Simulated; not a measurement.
Ga2O3:
Space group R-3c, hexagonal axes (No. 167); a = b = 4.985 Å, c = 13.441 Å, α = β = 90.00°, γ = 120.00°

```csv
atom,site,symmetry,x,y,z
Ga,12c,3.,0.0000,0.0000,0.1446
O,18e,.2,0.3036,0.3036,0.7500
```
(The calculation used a cell of 10 atoms; values per cell refer to that cell.)

This is the r²SCAN-relaxed structure.

Task: All from plane-wave PAW r²SCAN, unless another level is named. Estimate the Bader charges.

Result: Ga +2.00, O -1.34 e.

The r²SCAN relaxation kept the symmetry of its start.

Potentials: the later of the program's two PAW sets.
